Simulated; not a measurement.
The cell below is in an arbitrary setting: basis, origin, orientation and order of atoms are not standard.

```yaml
crystal:
  lattice:
    - [-2.02132, 2.73791, 3.56837]
    - [2.39167, 0.55265, -2.47630]
    - [-5.94141, 0.87867, -0.63269]
  atoms:
    - { symbol: Be, position: [0.69137, 0.89670, 0.51308] }
    - { symbol: Be, position: [0.69137, 0.14670, 0.26308] }
    - { symbol: Be, position: [0.19137, 0.64670, 0.76308] }
    - { symbol: Be, position: [0.19137, 0.39670, 0.01308] }
```

Q: What is the symmetry of this crystal? Give space group, standard cell and sites.

A: Cubic, point group m-3m, Pearson symbol cF8, diamond structure; the primitive cell holds 2 atoms. Sites, in one of the equivalent choices of origin:

Space group Fd-3m, origin choice 1 (No. 227); a = b = c = 4.9310 Å, α = β = γ = 90.00°

```json
[
 {"atom": "Be", "site": "8a", "symmetry": "-43m", "x": "0.0000", "y": "0.0000", "z": "0.0000"}
]
```

Cell and atoms are relaxed ones (r2SCAN, not spin-polarised, no dispersion term). The cell is a decorated prototype, which may or may not be a known phase. Analysis: spglib and pymatgen, 0.01 Å.
